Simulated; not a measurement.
Values for one crystal, relaxed and computed with PBEsol in a plane-wave PAW code; other levels are named.

| Property | Value |
|---|---|
| Volume per atom | 12.57 Å³ |
| Band gap | 2.36 eV (indirect) |
| Pressure derivative B′ | 3.7 |
| Hole effective mass | 0.50, 0.50, 1.6 mₑ (principal values) |
| Mechanical stability | stable (all eigenvalues of C positive) |
| Elastic constants (relaxed ions, GPa) | C11 = 72.4, C12 = 18.6, C44 = 38.9 |
| Young's modulus | 77.1 GPa |

### Question
Which of these materials gives this?
A. InF3, R-3c (In on 6b, F on 18e)
B. AlP, zinc blende
C. SrZrO3, R3c (Sr on 6a, Zr on 6a, O on 18b)
D. KMgH3, cubic perovskite

### Answer
D, KMgH3, cubic perovskite

Space group Pm-3m (cubic perovskite). The first step of the workflow began from a Materials Project structure, measured or hypothetical; the Crystallography Open Database files this formula in space group No. 221, but the cells were not matched. Whether it is the stable phase at ambient conditions was not checked. The cell was relaxed with PBEsol under the symmetry of its start; its stability against distortions is not shown here.

Potentials: the later of the program's two PAW sets.
